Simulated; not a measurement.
Input file for the program:

Input:
```yaml
crystal:
  lattice:
    - [0.0, 2.0265279794, 2.0265279794]
    - [2.0265279794, 0.0, 2.0265279794]
    - [2.0265279794, 2.0265279794, 0.0]
  atoms:
    - { symbol: Ag, position: [0.0, 0.0, 0.0] }
kpoints:
  mp_grid: { grid: [17, 17, 17] }
basis: { xc_grid: 2 }
hamiltonian:
  xc: pbesol
  pseudopotentials: { kind: paw }
scf:
  occupations: { method: gaussian, width: 0.1 }
relax:
  f_tol: 0.01
  max_steps: 60
  cell: { stress_tol: 0.015 }
output: { eigenvalues: true }
```

Output (shortened):

```
Pseudopotential: Ag, paw, valence charge 19
Functional definition: PBEsol
Crystal: 1 atoms, lattice volume = 16.645 Å³
Basis set: ecut = 420 eV, 331 PW (Γ), exchange–correlation on 40×40×40 points (8 copies of the dense FFT grid, shifted against one another)
Bands: 14, of which v1, the nominal top of the filled ones, is band 10 counted from 1 (9 counted from 0)
Symmetry: 48 space group operations
Space group: Fm-3m (ITA 225), of the structure as read, at distance tolerance 2.6e-5 Å
k-points: 165 of 4913
SCF iter   1: F=—  HF=-7522.249998 eV  |F-HF|=—  |Δ(HF+E_count)|=         —  Δρ=1.04e-2  dr2=1.68e-2  ethr=1.77e-3  ⟨swp⟩=4.5  Hψ=11375  notcnv=0
preconditioner: auto → none
SCF iter   2: F=—  HF=-7522.245360 eV  |F-HF|=—  |Δ(HF+E_count)|=   4.64e-3  Δρ=2.84e-3  dr2=1.28e-3  ethr=8.87e-5  ⟨swp⟩=1.5  Hψ=3922  notcnv=0
SCF iter   3: F=—  HF=-7522.244992 eV  |F-HF|=—  |Δ(HF+E_count)|=   3.68e-4  Δρ=8.99e-4  dr2=4.20e-5  ethr=6.76e-6  ⟨swp⟩=2.3  Hψ=3057  notcnv=0
SCF iter   4: F=—  HF=-7522.244983 eV  |F-HF|=—  |Δ(HF+E_count)|=   8.38e-6  Δρ=1.28e-4  dr2=1.09e-6  ethr=2.21e-7  ⟨swp⟩=2.4  Hψ=3811  notcnv=0
iter 5 did not close the SCF: its close was put off for the readings that it lacked (scf_convergence_deferred on its scf_iter line)
SCF iter   5: F=-7522.244984 eV  HF=-7522.244984 eV  |F-HF|=4.12e-9  |Δ(HF+E_count)|=   3.07e-7  Δρ=9.90e-6  dr2=8.44e-9  ethr=5.75e-9  ⟨swp⟩=2.0  Hψ=3790  notcnv=0
SCF iter   6: F=-7522.244984 eV  HF=-7522.244984 eV  |F-HF|=4.73e-11  |Δ(HF+E_count)|=  3.27e-10  Δρ=6.68e-7  dr2=5.96e-11  ethr=4.44e-11  ⟨swp⟩=2.4  Hψ=7619  notcnv=0
SCF 1 converged in 6 iterations: F = -7522.244984 eV  dr2 = 5.96e-11
relax step   1: F+E_penalty+E_count = -7522.24498380 eV  Δ(F+E_penalty+E_count) = +0.000e0 eV  max|allowed force component| = 0.000e0 eV/Å  Δτ_max = 0.0000 Å  P = +0.009 GPa  Ω = 16.645 Å³  (6 SCF iters, dr2 threshold 1.00e-7 eV, accepted)
Crystal: 1 atoms, lattice volume = 16.645 Å³
iter 1 solved again at ethr=1.01e-8 eV; its pass at ethr=3.10e-3 eV (dr2=1.91e-6 eV) is discarded
SCF iter   1: F=—  HF=-7522.244984 eV  |F-HF|=—  |Δ(HF+E_count)|=         —  Δρ=6.06e-7  dr2=4.89e-11  ethr=1.01e-8  ⟨swp⟩=3.0  Hψ=17730  notcnv=0
preconditioner: auto → none
SCF iter   2: F=—  HF=-7522.244984 eV  |F-HF|=—  |Δ(HF+E_count)|=   1.15e-7  Δρ=2.29e-7  dr2=5.71e-12  ethr=2.57e-13 (applied; sched 1.00e-12)  ⟨swp⟩=2.6  Hψ=4127  notcnv=0
SCF iter   3: F=-7522.244984 eV  HF=-7522.244984 eV  |F-HF|=9.09e-13  |Δ(HF+E_count)|=  2.73e-12  Δρ=7.91e-8  dr2=2.74e-13  ethr=1.00e-12  ⟨swp⟩=4.9  Hψ=9382  notcnv=0
SCF 2 converged in 3 iterations: F = -7522.244984 eV  dr2 = 2.74e-13
relax step   2: F+E_penalty+E_count = -7522.24498380 eV  Δ(F+E_penalty+E_count) = -3.092e-11 eV  max|allowed force component| = 0.000e0 eV/Å  Δτ_max = 0.0000 Å  P = +0.009 GPa  Ω = 16.645 Å³  stress off target by 8.90e-3 GPa  SCF on the basis re-selected at …
basis re-selected at this cell: Δ(F+E_penalty+E_count) = -3.092e-11 eV, ΔP = +0.000 GPa vs the last step
SCF converged after 3 iterations
Stability not checked: this state was not tested for a lower state beside it, because too few of the mixer's solves of this state at the end of the SCF gave a …
Free energy (F): -7522.244984 eV
Harris-Foulkes:  -7522.244984 eV  (|F-HF|=9.09e-13)
Internal energy: -7522.242598 eV  (E = F + TS)
E sigma→0 (E₀):  -7522.243791 eV
Entropy (-TS):   -0.002386 eV (-2.386 meV/atom)
Fermi energy:    17.816751 eV
--- Per-component energies (eV) ---
  E_band       = -227.567113
  E_kinetic    = 527.454515
  E_local      = -2156.106818  (includes V_loc(G=0)·N_el)
  E_nonlocal   = 82.399675
  E_hartree    = 982.112936
  E_xc         = -183.857082
  E_vxc        = -234.603528  (∫ρ·V_xc dr)
  E_paw        = -3834.397238  (= ΣΔE_a)
  E_vpaw       = -410.937147  (= ΣTr[D̂ρ^β])
  E_aug_tail   = 0.000298  (compensation charges beyond the density's cutoff)
  E_ewald      = -2940.171622
  E_core_change = 0.322739  (= ΣΔE_core)
  E_smearing   = -0.002386  (= −TS)
  E_closure    = 0.000000  (closes the sum)
  Σ components = -7522.244984   (vs F -7522.244984, Δ=0.00e0)
  [band-id]    e_kinetic+e_local+e_nonlocal+2·e_hartree+e_vxc+e_vpaw+e_augmentation_tail = -227.567133   (vs E_band -227.567113, Δ=-2.06e-5)
--- Forces (eV/Å), atoms counted from 1 ---
  atom   1  Ag     0.00000000     0.00000000     0.00000000
  max |Σ_I F_I| component: 0.0 eV/Å
--- Stress (GPa, compression-positive) ---
        0.008898       0.000000       0.000000
        0.000000       0.008898       0.000000
        0.000000       0.000000       0.008898
  P = ⅓ Tr σ = 0.0089 GPa (0.089 kbar)
--- Band table (eV; the first three rows and the last of 165) ---
  k-point 0: bands = ["-74.1971", "-37.6012", "-37.6012", "-37.6012", "9.6976", "12.8788", "12.8788", "12.8788", "13.9760", "13.9760", "33.5983", "37.3176", "37.3176", "37.3176"]
  k-point 1: bands = ["-74.1964", "-37.6074", "-37.6021", "-37.6021", "9.8084", "12.8516", "12.9105", "12.9105", "13.9634", "13.9634", "33.6344", "36.4266", "37.3774", "37.3774"]
  k-point 2: bands = ["-74.1945", "-37.6251", "-37.6048", "-37.6048", "10.1274", "12.7897", "12.9914", "12.9914", "13.9404", "13.9404", "33.3957", "34.9498", "37.5276", "37.5276"]
  k-point 164: bands = ["-74.1713", "-37.7280", "-37.7170", "-37.6703", "11.9384", "12.4366", "12.7115", "13.9872", "15.0053", "22.8479", "24.1620", "25.1407", "26.3125", "39.9553"]
--- Relaxed structure (1 steps of the walk, 1 accepted, 1 SCFs on fresh bases) ---
  F+E_penalty+E_count = -7522.24498380 eV   max|allowed force component| = 0.000e0 eV/Å   (the final SCF, on the basis selected at the relaxed cell)
  cell:  # Å, volume = 16.6452 Å³
    - [0.0, 2.0265279794, 2.0265279794]
    - [2.0265279794, 0.0, 2.0265279794]
    - [2.0265279794, 2.0265279794, 0.0]
  atoms:
    - { symbol: Ag, position: [0.0, 0.0, 0.0] }
```

Cost: about 7 core-seconds (a rough figure) on shared cores.

The cell was relaxed with PBEsol under the symmetry of its start. The run is not spin-polarised. Scalar-relativistic: spin–orbit coupling is off unless named, which matters more the heavier the elements.

Potentials: the later of the program's two PAW sets.

The program is a plane-wave DFT code.
